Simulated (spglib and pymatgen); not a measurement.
## Rb₂PdF₆ in Fm-3m

```cif
data_F24Pd4Rb8
_chemical_formula_sum 'Rb8 Pd4 F24'
_space_group_name_H-M_alt 'Fm-3m'
_space_group_IT_number 225
_space_group_name_Hall '-F 4 2 3'
_cell_length_a 8.48765
_cell_length_b 8.48765
_cell_length_c 8.48765
_cell_angle_alpha 90.000
_cell_angle_beta 90.000
_cell_angle_gamma 90.000
loop_
_atom_site_label
_atom_site_type_symbol
_atom_site_symmetry_multiplicity
_atom_site_Wyckoff_symbol
_atom_site_fract_x
_atom_site_fract_y
_atom_site_fract_z
_atom_site_occupancy
Rb1 Rb 8 c 0.25000 0.25000 0.25000 1
Pd1 Pd 4 a 0.00000 0.00000 0.00000 1
F1 F 24 e 0.00000 0.00000 0.22650 1
```

**Question.** How many optical modes are there at Γ, of which symmetry, and which show in IR and Raman spectra?

**Answer.** Point group m-3m, 9 atoms in the primitive cell, 27 modes. Γ = A1g + Eg + T1g + 2T2g + 4T1u + T2u. Acoustic: T1u. IR active: 3T1u. Raman active: A1g + Eg + 2T2g. Silent: T1g + T2u. (Labels as in phonopy's character tables, standard setting.)

Structure: Materials Project mp-14088, relaxed with DFT. Worked out with spglib and pymatgen to 0.01 Å.
